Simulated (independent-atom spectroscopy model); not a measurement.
## Data sheet for Hf₃AlN from an independent-atom model

Density 11.582 g/cm³ (from a DFT-relaxed cell); formula mass 576 g/mol; mass fractions Hf 92.9 %, Al 4.7 %, N 2.4 %.

**Photoelectron survey.** Simulated survey. Each area is atoms × Dirac-Hartree-Slater cross section × dipole angular factor (unpolarised light) × TPP-2M mean free path, with flat transmission and tabulated elemental binding energies, so there are no chemical shifts. The TPP-2M gap parameter is set to 0, which shortens the paths if the solid is an insulator. Listed are full shells bound by more than 14 eV, with kinetic energy above 150 eV and area above 1 % of the strongest (a doublet is listed only if both partners pass the cuts on binding and kinetic energy, and then whole if its stronger partner passes 1 %); Auger lines and the 2s levels of N, O and F are left out, and shallow levels are bands in real solids.

Conditions: photon energy 1486.7 eV, 45° between source and analyser.

| binding energy (eV) | assignment | relative intensity |
| --- | --- | --- |
| 14.2 | Hf 4f7/2 | 54.1 |
| 15.9 | Hf 4f5/2 | 42.7 |
| 29.9 | Hf 5p3/2 | 8.3 |
| 38.0 | Hf 5p1/2 | 3.8 |
| 64.2 | Hf 5s | 3.8 |
| 72.6 | Al 2p | 2.3 |
| 117.8 | Al 2s | 2.7 |
| 211.5 | Hf 4d5/2 | 100.0 |
| 220.0 | Hf 4d3/2 | 69.2 |
| 380.7 | Hf 4p3/2 | 48.3 |
| 401.6 | N 1s | 5.4 |
| 438.2 | Hf 4p1/2 | 19.4 |
| 538.0 | Hf 4s | 14.8 |

**X-ray fluorescence.** Simulated primary fluorescence of a thick homogeneous sample (Sherman equation, xraylib cascade cross sections); no secondary enhancement or detector response. Only a fixed set of main lines is modelled (Kα, Kβ; from Sc Lℓ, Lη, Lα, Lβ1-4,6,15, Lγ1-3; from Gd Mα and Mβ, which are rough), and Siegbahn partners within 80 eV are merged at their weighted mean. Lines under 1 keV or 0.3 % are left out.

Conditions: 15 keV photons, incidence 90°, take-off 30° from the surface.

| energy (keV) | assignment | relative intensity | depth (μm) |
| --- | --- | --- | --- |
| 1.645 | Hf Mα1,2 | 2.7 | 0.31 |
| 1.699 | Hf Mβ | 0.46 | 0.17 |
| 6.960 | Hf Lℓ | 3.6 | 1.6 |
| 7.893 | Hf Lα1,2 | 100.0 | 2.0 |
| 8.139 | Hf Lη | 1.7 | 2.1 |
| 8.905 | Hf Lβ4 | 11.5 | 2.5 |
| 9.023 | Hf Lβ6 | 1.4 | 2.5 |
| 9.023 | Hf Lβ1 | 78.4 | 2.5 |
| 9.163 | Hf Lβ3 | 15.5 | 2.6 |
| 9.346 | Hf Lβ2,15 | 23.1 | 2.7 |
| 10.516 | Hf Lγ1 | 9.8 | 1.7 |
| 10.866 | Hf Lγ2,3 | 3.9 | 1.5 |

The depth is the 1/e sampling depth of each line in this geometry.

**Photon attenuation.** Mixture-rule values, computed from tabulated elemental coefficients (Elam et al. 2002): photoabsorption, coherent and incoherent scattering.

| hν (keV) | μ/ρ (cm²/g) | half-value layer (mm) | photo (%) | coherent (%) | incoherent (%) |
| --- | --- | --- | --- | --- | --- |
| 10 | 215.1 | 0.00278 | 98.1 | 1.9 | 0.0 |
| 40 | 9.160 | 0.0653 | 91.2 | 7.8 | 1.1 |
| 50.1 | 5.085 | 0.118 | 88.1 | 9.8 | 2.0 |
| 80 | 6.842 | 0.0875 | 95.0 | 3.5 | 1.6 |
| 116 | 2.647 | 0.226 | 91.4 | 4.7 | 3.9 |
| 122.1 | 2.323 | 0.258 | 90.6 | 4.9 | 4.4 |
| 200 | 0.6904 | 0.867 | 79.6 | 6.8 | 13.6 |
| 227 | 0.5181 | 1.16 | 75.2 | 7.2 | 17.6 |
| 300 | 0.2912 | 2.06 | 63.5 | 7.7 | 28.8 |
| 356 | 0.2139 | 2.80 | 55.4 | 7.6 | 37.1 |

**Electron mean free paths.** Computed with TPP-2M (inelastic) and free-atom Dirac partial waves (elastic, transport); the effective attenuation length for overlayers is L = λ(1 − 0.738 ω) with albedo ω = λ/(λ + λ_tr). The TPP-2M gap parameter is set to 0, which shortens the paths if the solid is an insulator. Both formulas are extrapolated above 2 keV.

TPP-2M valence count per formula unit: 20; free-electron plasmon energy 18.3 eV.

| energy (eV) | inelastic λ (nm) | elastic (nm) | transport (nm) | albedo | attenuation length (nm) |
| --- | --- | --- | --- | --- | --- |
| 100 | 0.524 | 0.200 | 1.11 | 0.320 | 0.400 |
| 125 | 0.554 | 0.229 | 1.32 | 0.295 | 0.433 |
| 500 | 1.16 | 0.532 | 2.34 | 0.331 | 0.873 |
| 700 | 1.46 | 0.641 | 2.83 | 0.340 | 1.09 |
| 1400 | 2.43 | 0.935 | 5.25 | 0.317 | 1.86 |
| 2000 | 3.20 | 1.14 | 7.75 | 0.292 | 2.51 |
| 3000 | 4.42 | 1.44 | 12.7 | 0.258 | 3.58 |
| 3870 | 5.42 | 1.67 | 17.8 | 0.234 | 4.49 |
